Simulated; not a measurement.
## How much do the gradients of Cs₃Ag₉Sb₄S₁₂ depend on the method?

Cell: a computed structure from the Materials Project (it need not be an observed phase).

Space group I-4 (No. 82); a = 11.2648, c = 12.0362 Å.

| site | Wyckoff | site symmetry | x | y | z |
| --- | --- | --- | --- | --- | --- |
| Cs1 | 2a | -4.. | 0.0000 | 0.0000 | 0.0000 |
| Cs2 | 4e | 2.. | 0.0000 | 0.0000 | 0.3262 |
| Ag4 | 2d | -4.. | 0.5000 | 0.0000 | 0.2500 |
| Ag5 | 8g | 1 | 0.3215 | 0.1672 | 0.1649 |
| Ag7 | 8g | 1 | 0.8395 | 0.3291 | 0.1699 |
| Sb | 8g | 1 | 0.6126 | 0.1309 | 0.9946 |
| S17 | 8g | 1 | 0.3019 | 0.6677 | 0.0021 |
| S21 | 8g | 1 | 0.0557 | 0.2646 | 0.1604 |
| S23 | 8g | 1 | 0.7245 | 0.0551 | 0.1597 |

One atom of each set is listed; the run and its k-mesh use a cell of 28 atoms with edges of 9.98, 9.98, 9.98 Å.

First run. All values are calculated (DFT, PBE, plane waves and PAW, scalar-relativistic, 420 eV cutoff, Γ-centred 4×4×4 k-points, Fermi–Dirac smearing 0.02 eV), not measured.

```csv
site,V_zz (10²¹ V/m²),η
Cs1,7.98,0.00
Cs2,3.03,0.36
Ag4,8.12,0.00
Ag5,12.88,0.37
Ag7,14.57,0.05
Sb,-23.1,0.19
S17,11.43,0.57
S21,10.21,0.91
S23,8.26,0.33
```

Second run. The same atoms and settings, except that the functional is r2SCAN and the cutoff is 500 eV.

**Question.** Given the first result, estimate the second.

**Answer.** 

| site | V_zz | η | change of V_zz |
| --- | --- | --- | --- |
| Cs1 | 7.69 | 0.00 | -0.29 |
| Cs2 | 2.74 | 0.47 | -0.29 |
| Ag4 | 8.87 | 0.00 | +0.75 |
| Ag5 | 14.36 | 0.37 | +1.48 |
| Ag7 | 16.13 | 0.05 | +1.56 |
| Sb | -25.0 | 0.18 | -1.88 |
| S17 | 12.04 | 0.52 | +0.61 |
| S21 | 10.82 | 0.78 | +0.61 |
| S23 | 9.00 | 0.27 | +0.74 |

The largest change of V_zz is on Sb, from -23.1 to -25.0. In per cent, |V_zz| changes by -10 to -4 on Cs, +9 to +11 on Ag, +8 on Sb, +5 to +9 on S (all sites that start above 0.5).

Without spin–orbit coupling (the program notes it for Ag, Cs and Sb) the gradients can shift by some per cent, and by up to a factor of two, as the program warns. With these PAW files V_zz is typically within 2 to 3 % of all-electron values, but misses above 10 % occur on Sb.
For the second run: The largest force is 0.5 eV/Å, so the atoms aren't at the calculated equilibrium and relaxing them would move these values.

Of two timed runs behind this (inputs of 28 atoms), the shorter took 3.5 min of wall time and the longer 5.7 min, on 2 threads of Arm Neoverse V2. Launch command: `dft run input.yaml --threads 2 --pin off --max-ram 5120MiB --backend cpu --events-out ev --progress --plain --runs-dir out`. The hosts were shared with other jobs. The program was a development build.
